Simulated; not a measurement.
ZnHgO₂, ordered on the zincblende lattice (P-4m2) with 4 atoms a cell, relaxed with r2SCAN, was run in a plane-wave code under altered settings. All numbers are computed, without spin polarisation but where a row says otherwise.

```yaml
crystal:
  lattice:
    - [3.32639, 0.00000, 0.00000]
    - [0.00000, 3.32639, 0.00000]
    - [0.00000, 0.00000, 5.19307]
  atoms:
    - { symbol: Zn, position: [0.00000, 0.00000, 0.00000] }
    - { symbol: O, position: [0.00000, 0.50000, 0.20343] }
    - { symbol: Hg, position: [0.50000, 0.50000, 0.50000] }
    - { symbol: O, position: [0.50000, 0.00000, 0.79657] }
```

The base run's other keys:
```yaml
kpoints:
  mp_grid: { grid: [4, 4, 2] }
hamiltonian:
  xc: hse06
scf:
  occupations: { method: fermi_dirac, width: 0.02 }
  n_extra_bands: 5
```

It takes 29 iterations with 1137 plane waves at 420 eV and 12 k points, and leaves a mean stress of +0.41 GPa. The gap over this mesh is 0.315 eV. It ran on 4 threads of Arm Neoverse N1, on a shared host.

Outcomes, with energy and stress as changes against the base:
```tsv
setting	outcome	ΔF (meV/atom)	Δ mean stress (GPa)	gap on the mesh (eV)	iterations	wall time
PBE hybrid, exx coeff 0.5, unscreened	converged	–	-4.3	3.231	33	23 s
PBE hybrid, exx coeff 0.4, unscreened	converged	–	-2.7	2.314	32	22 s
scf.mixing.beta: 0.05	converged	0.0	0.0	0.315	34	22 s
```
A dash marks a value that wasn't obtained or can't be compared. Stress is positive in compression. The base took 22 s. The base's mesh is coarse for a hybrid, so its own values aren't converged.

- PBE hybrid, exx coeff 0.5, unscreened. That is 50 % exact exchange, at all ranges, against HSE06's 25 % screened at 0.208 1/Å. The mean stress moves by -4.3 GPa and the gap on the mesh by +2.916 eV (to 3.231). Totals of different functionals aren't comparable.
- PBE hybrid, exx coeff 0.4, unscreened. That is 40 % exact exchange, at all ranges, against HSE06's 25 % screened at 0.208 1/Å. The mean stress moves by -2.7 GPa and the gap on the mesh by +1.999 eV (to 2.314). Totals of different functionals aren't comparable.

Within 1 meV an atom, 0.1 GPa and 0.005 eV of the base stay: scf.mixing.beta: 0.05.

Spin-orbit coupling is left out; in compounds of Pb, Bi, Tl or Hg it can lower a gap by up to about 1 eV, split its edges or invert the bands.

The stress of a hybrid is loosely converged in these runs.

The meshes of the hybrids are coarse, so their gaps aren't converged to the digits shown.
